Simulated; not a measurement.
A trial cell of C2N3, before relaxation:

```yaml
crystal:
  lattice:
    - [2.59456, 1.49797, 2.07966]
    - [-2.59456, 1.49797, 2.07966]
    - [0.00000, -2.99594, 2.07966]
  atoms:
    - { symbol: C, position: [0.25788, 0.25788, 0.25788] }
    - { symbol: C, position: [0.74212, 0.74212, 0.74212] }
    - { symbol: N, position: [0.24677, 0.75323, 0.00000] }
    - { symbol: N, position: [0.00000, 0.24677, 0.75323] }
    - { symbol: N, position: [0.75323, 0.00000, 0.24677] }
```

Computed with an electronic-structure code, DFT PBE, scalar-relativistic, plane waves, PAW. Cutoff 420 eV, Gaussian smearing, Γ-centred meshes. Cell and atoms relax first on a coarse mesh and then on a finer one. In between, the cell is made exact in the group found at 0.06 Å. In metals the finer mesh still leaves noise of several meV/atom or more. The steps can't lower the symmetry of their start.

A guess keeps its type if space group and coordination stay and the shape of the cell changes little (axis ratios within about 15 %, angles within 6°); the volume may change.

Question: Does it keep its structure type, or change into something else?

Answer: It doesn't keep its type. The symmetry stays R32 (No. 155). The volume per atom grows by 25.2 %, from 9.7 to 12.1 Å³. The shortest distance goes from 2.05 Å (C–N) to 1.34 Å (C–N). The ratio c/a of the conventional cell changes by a factor of 2.32. Counting neighbours within 15 % of an atom's shortest distance, the start has C 6, N 8 and the end C 3, N 2. In detail, at the end C is surrounded by 3 N at 1.34 Å; N has 2 C at 1.34 Å.

Space group R32:H (No. 155). a = 4.225 Å, b = 4.225 Å, c = 11.782 Å, α = 90.00°, β = 90.00°, γ = 120.00°
```json
{"atom": "C", "site": "6c", "symmetry": "3.", "x": "0.3333", "y": "0.6667", "z": "0.0000"}
{"atom": "N", "site": "9d", "symmetry": ".2", "x": "0.3692", "y": "0.0000", "z": "0.0000"}
```

The last run used a 12×12×12 mesh for its 5-atom cell and Gaussian smearing of 0.10 eV. No dispersion correction is applied, so the spacing and binding between layers, chains or molecules are poorly described. An odd number of electrons in the primitive cell allows no gap without spin; a larger cell or a magnetic state could open one. Symmetry constrained the relaxation, so the result can be a saddle point.

Wall-clock times with 5 atoms in the input, where recorded: PBE single point (3 runs), 5.1 to 19 s each; PBE cell relaxation (2 runs), 3.2 to 14 min each. They ran on one thread of Intel Xeon at 2.5 GHz (Skylake/Cascade Lake). Launch command: `dft run input.yaml --threads 1 --pin off --max-ram 2560MiB --backend cpu --events-out ev --progress --plain --runs-dir out`. Each time covers all that its run computed. The hosts were shared with other jobs. The program was a development build.
